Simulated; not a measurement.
ZrSiO$_{4}$:
Space group I4₁/amd, origin choice 1 (No. 141); a = b = 6.6236 Å, c = 5.9887 Å, α = β = γ = 90.00°

| atom | site | symmetry | x | y | z |
|---|---|---|---|---|---|
| Zr | 4a | -4m2 | 0.0000 | 0.0000 | 0.0000 |
| Si | 4b | -4m2 | 0.0000 | 0.0000 | 0.5000 |
| O | 16h | .m. | 0.3160 | 0.0000 | 0.0709 |
(The calculation used a cell of 12 atoms; values per cell refer to that cell.)

Relaxed with r²SCAN.

Q: Which orbitals make up the states near the band edges in r²SCAN in a plane-wave PAW code?

A: Top 1 eV of the valence band: O 2p 96 %. Bottom 1 eV of the conduction band: Zr 4d 81 %, O 2p 10 %. Projections are on Löwdin-orthogonalised atomic valence shells; empty p or d shells of many metals are not among them.

Q: Tabulate the density of states.

A: States/eV per cell of 12 atoms, in 0.25 eV bins, energy from the valence-band maximum.

```
E (eV)  total   O 2p  Zr 4d  Si 3p
------  -----  -----  -----  -----
-7.60    0.00   0.00   0.00   0.00
-7.35    0.41   0.27   0.04   0.00
-7.10    1.97   1.29   0.21   0.01
-6.85    3.41   2.25   0.35   0.04
-6.60    1.99   1.33   0.17   0.02
-6.35    2.05   1.38   0.16   0.03
-6.10    3.26   2.21   0.19   0.04
-5.85    2.90   1.99   0.11   0.03
-5.60    0.69   0.48   0.09   0.05
-5.35    3.56   2.55   0.39   0.34
-5.10    9.03   6.51   0.96   0.95
-4.85    6.08   4.47   0.59   0.60
-4.60    7.82   5.92   0.72   0.74
-4.35    7.01   5.40   0.60   0.62
-4.10    3.85   2.90   0.38   0.35
-3.85    6.16   4.74   0.60   0.52
-3.60    7.58   6.06   0.75   0.41
-3.35    9.48   7.77   0.82   0.39
-3.10    8.23   6.76   0.74   0.31
-2.85    8.91   7.39   0.94   0.20
-2.60    7.32   6.18   0.75   0.11
-2.35    9.00   7.76   0.83   0.09
-2.10    9.94   8.68   0.81   0.10
-1.85    8.29   7.40   0.50   0.10
-1.60    8.02   7.30   0.40   0.09
-1.35    9.74   8.94   0.40   0.14
-1.10   13.08  12.19   0.42   0.15
-0.85   13.61  12.86   0.38   0.08
-0.60    9.37   9.00   0.17   0.04
-0.35    7.39   7.18   0.09   0.02
-0.10    1.84   1.81   0.01   0.00
0.15     0.00   0.00   0.00   0.00
0.40     0.00   0.00   0.00   0.00
0.65     0.00   0.00   0.00   0.00
0.90     0.00   0.00   0.00   0.00
1.15     0.00   0.00   0.00   0.00
1.40     0.00   0.00   0.00   0.00
1.65     0.00   0.00   0.00   0.00
1.90     0.00   0.00   0.00   0.00
2.15     0.00   0.00   0.00   0.00
2.40     0.00   0.00   0.00   0.00
2.65     0.00   0.00   0.00   0.00
2.90     0.00   0.00   0.00   0.00
3.15     0.00   0.00   0.00   0.00
3.40     0.00   0.00   0.00   0.00
3.65     0.00   0.00   0.00   0.00
3.90     0.00   0.00   0.00   0.00
4.15     0.00   0.00   0.00   0.00
4.40     0.00   0.00   0.00   0.00
4.65     0.00   0.00   0.00   0.00
4.90     0.00   0.00   0.00   0.00
5.15     0.54   0.03   0.46   0.03
5.40     8.35   0.68   7.12   0.31
5.65     5.34   0.73   4.18   0.20
5.90     3.18   0.37   2.52   0.05
6.15     7.62   0.67   6.04   0.16
6.40     9.52   0.93   7.40   0.24
6.65     5.51   0.57   4.06   0.22
6.90     6.33   0.73   4.62   0.19
7.15     2.46   0.35   1.75   0.09
7.40     6.88   1.26   4.69   0.32
7.65     8.05   1.61   5.49   0.21
7.90     2.45   0.34   1.37   0.07
8.15     3.25   0.34   1.56   0.12
8.40     3.91   0.49   2.17   0.14
8.65     4.52   0.66   2.68   0.15
8.90     2.75   0.42   1.57   0.08
9.15     1.74   0.27   0.85   0.07
9.40     1.62   0.28   0.47   0.12
9.65     1.84   0.33   0.27   0.21
9.90     1.52   0.29   0.16   0.25
```

Space group I4_1/amd. The cell was relaxed with r²SCAN under the symmetry of its start; of distortions, only those at the zone centre were tested. The run is not spin-polarised. Scalar-relativistic: spin–orbit coupling is off unless named, which matters more the heavier the elements.

Potentials: the later of the program's two PAW sets.
